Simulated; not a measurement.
MgO:
```yaml
crystal:
  lattice:
    - [0.00000, 2.08032, 2.08032]
    - [2.08032, 0.00000, 2.08032]
    - [2.08032, 2.08032, 0.00000]
  atoms:
    - { symbol: Mg, position: [0.00000, 0.00000, 0.00000] }
    - { symbol: O, position: [0.50000, 0.50000, 0.50000] }
```

Cartesian axes are those of the cell as given.

Problem. Give the high-frequency dielectric tensor and the Born effective charge tensors of the independent atoms from DFPT, DFT-LDA with PAW potentials.

Solution. 
ε∞:
```
3.18  0.00  0.00
0.00  3.18  0.00
0.00  0.00  3.18
```
Z* of atom 1 (Mg), rows: field, columns: displacement, in e:
```
1.97  0.00  0.00
0.00  1.97  0.00
0.00  0.00  1.97
```
Z* of atom 2 (O), rows: field, columns: displacement, in e:
```
-1.97   0.00   0.00
 0.00  -1.97   0.00
 0.00   0.00  -1.97
```

Space group Fm-3m (rock salt). Symmetry was held in the LDA relaxation.

Potentials: the earlier of the program's two PAW sets. The files were generated under PBE; for other functionals the program regenerates the frozen cores, and for LDA and PBEsol the local potential too.
